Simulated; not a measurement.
Question: Each is relaxed and computed with r²SCAN in a plane-wave PAW code. Which is the only metal?
A. LiNbO3, R-3 (Li on 6c, Nb on 6c, O on 18f)
B. Nb3Si2, P4/mbm (Nb on 2a, Nb on 4h, Si on 4g)
C. SiGe, Pmma (Si on 2e, Ge on 2f)
D. SiO2, P6_222 (Si on 3c, O on 6j)

Answer: B, Nb3Si2, P4/mbm (Nb on 2a, Nb on 4h, Si on 4g). Nb3Si2: metal; SiO2: gap 6.29 eV (indirect); LiNbO3: gap 4.42 eV; SiGe: gap 0.58 eV (indirect). Typed or built starts, not in the databases checked: SiGe, Pmma (Si on 2e, Ge on 2f). Not the usual ambient phase: SiO2, P6_222 (Si on 3c, O on 6j); LiNbO3, R-3 (Li on 6c, Nb on 6c, O on 18f). Standing as an ambient phase not checked: Nb3Si2, P4/mbm (Nb on 2a, Nb on 4h, Si on 4g). All cells were relaxed under the symmetry of their starts (and spin orders); stability against distortions was not tested throughout. Rows with no word on spin ran without spin polarisation. Scalar-relativistic: spin–orbit coupling is off unless named, which matters more the heavier the elements.

Potentials: the later of the program's two PAW sets.
